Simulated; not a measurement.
MoN$_{4}$Si$_{2}$:
```xyz
7
Lattice="2.9096 0.0000 0.0000 -1.4548 2.5198 0.0000 0.0000 0.0000 40.0000" Properties=species:S:1:pos:R:3 pbc="T T F"
N      0.0000     1.6798    16.4978
Si     1.4548     0.8399    17.0059
N      1.4548     0.8399    18.7538
Mo     0.0000     0.0000    20.0000
N      1.4548     0.8399    21.2462
Si     1.4548     0.8399    22.9941
N      0.0000     1.6798    23.5022
```
The layer is periodic in x and y and isolated along z.

Relaxed with PBE.

Question: All from PBE in a plane-wave PAW code, unless another level is named. Give the hole effective mass with spin–orbit coupling, in the valley at Γ.

Answer: 1.7 mₑ.

Question: What about the electron affinity (Kohn–Sham)?

Answer: 3.63 eV.

Question: What about the electron effective mass, in the valley at K?

Answer: 0.42 mₑ.

Question: And the ionisation potential (Kohn–Sham)?

Answer: 5.35 eV.

Space group P-6m2 (MA2Z4 (prismatic core, outer Z over the empty site)-type). The layer was typed in or built on a layer type; whether it exists free-standing was not checked. Symmetry was held in the PBE relaxation; its stability against distortions is not shown here. No spin polarisation was allowed. Scalar-relativistic: spin–orbit coupling is off unless named, which matters more the heavier the elements.

Potentials: the later of the program's two PAW sets.

Edges and masses are those of Kohn–Sham bands, whose gap is no quasiparticle gap.
